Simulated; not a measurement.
Crystals of one structure type (Cu3Au type), relaxed and computed with plane-wave PAW r²SCAN.

```
crystal  a (Å)  ΔH_f (eV/atom)
-------  -----  --------------
SnPd3    4.002           -0.51
LuPd3    4.049           -0.93
LuIn3    4.561           -0.43
Pd3Au    3.961           -0.07
```

Standing as an ambient phase not checked: SnPd3, Cu3Au type; LuPd3, Cu3Au type; LuIn3, Cu3Au type; Pd3Au, Cu3Au type. Perhaps ordered models of mixed-site phases: Pd3Au, Cu3Au type. All cells were relaxed under the symmetry of their starts (and spin orders); stability against distortions was not tested throughout. Rows with no word on spin ran without spin polarisation. Scalar-relativistic: spin–orbit coupling is off unless named, which matters more the heavier the elements.

Potentials: the later of the program's two PAW sets.

Formation energies count from the lowest solids of the elements computed at the same level, not from gases.
